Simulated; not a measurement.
ZnO (rock salt, space group No. 225) at seven volumes, r²SCAN in a plane-wave PAW code, scaled uniformly. One row is withheld.

| V (Å³/atom) | P (GPa) | gap on the k-mesh (eV) |
|---|---|---|
| 8.840 | 22.39 | 2.09 |
| 9.132 | 13.68 | 1.91 |
| 9.423 | 6.29 | 1.75 |
| 9.715 | 0.00 | 1.59 |
| 10.006 | ? | ? |
| 10.298 | -9.88 | 1.31 |
| 10.589 | -13.74 | 1.18 |

Question: Fit the shown pressures and predict the withheld one.

Answer: P = (3/2)B₀(x^(7/2) − x^(5/2))[1 + (3/4)(B′ − 4)(x − 1)] with x = (V₀/V)^(2/3). Least squares on the six rows gives V₀ = 9.715 Å³/atom, B₀ = 193 GPa, B′ = 4.39. At V = 10.006, x = 0.9805 and P = -5.34 GPa. The run itself gave -5.34 GPa.

Question: Do the same for the gap.

Answer: A parabola in y = ln(V/V₀) gives E_g = 1.59 + (-5.0)y + (3)y² eV; at y = 0.0295 that is 1.45 eV. The run gave 1.45 eV.

Space group Fm-3m (rock salt). This is a known high-pressure phase of the composition, relaxed here at zero pressure and then scaled to the volumes in the table, all without temperature. The r²SCAN relaxation started from a monoclinic tenorite-type cell and ended in rock salt, with a volume change of -21 %. Whether some other distortion lowers the energy is not shown.

Potentials: the later of the program's two PAW sets.
